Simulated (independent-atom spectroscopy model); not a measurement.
Simulated ion backscattering from a thin film (Rutherford cross sections with L'Ecuyer screening, mean atomic weights, no energy loss or resonances); ideal resolution, and atoms about as light as the ion give no peak. Conditions: 1 MeV ⁴He ions, scattering angle 120°.

Question: Which composition gives this spectrum?

```
energy (keV)  relative intensity
         765                 6.0
         860               100.0
         895                29.9
         914                81.7
```

In this model the signal per atom, relative to the largest, is 0.147 for the peak at 765, 0.408 for the peak at 860, 0.733 for the peak at 895, 1.00 for the peak at 914.

A. Cs₂ScAgBr₆
B. Cs₂Sc₂Ag₃Br₆
C. Cs₂Sc₂Ag₂Br₇
D. Cs₂Sc₂Ag₃Br₄

Answer: A. Assignments: 765 Sc, 860 Br, 895 Ag, 914 Cs. Intensity over signal per atom gives Sc 6.0/0.147 ≈ 41, Br 100.0/0.408 ≈ 250, Ag 29.9/0.733 ≈ 41, Cs 81.7/1.00 ≈ 82, in the ratio 1 : 6 : 1 : 2.
